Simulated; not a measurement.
ScAg (CsCl type, Pm-3m) under volume change, PBE (plane waves, PAW), scaled uniformly.

| V (Å³/atom) | E − E(relaxed) (meV/atom) | P (GPa) |
|---|---|---|
| 18.474 | 49.8 | 9.52 |
| 19.083 | 20.8 | 5.81 |
| 19.692 | 4.9 | 2.66 |
| 20.301 | 0.0 | 0.00 |
| 20.910 | 4.4 | -2.25 |
| 21.519 | 16.6 | -4.14 |
| 22.128 | 35.5 | -5.74 |

Question: What does a third-order Birch–Murnaghan fit give for V₀, B₀ and B′?

Answer: V₀ = 20.30 Å³/atom, B₀ = 81.2 GPa, B′ = 4.6.

The workflow started from an entry of the Crystallography Open Database (COD). Its standing as an ambient phase is unchecked. The cell was relaxed with PBE under the symmetry of its start; whether a distortion lowers the energy is not shown. The run is not spin-polarised.

Potentials: the later of the program's two PAW sets.
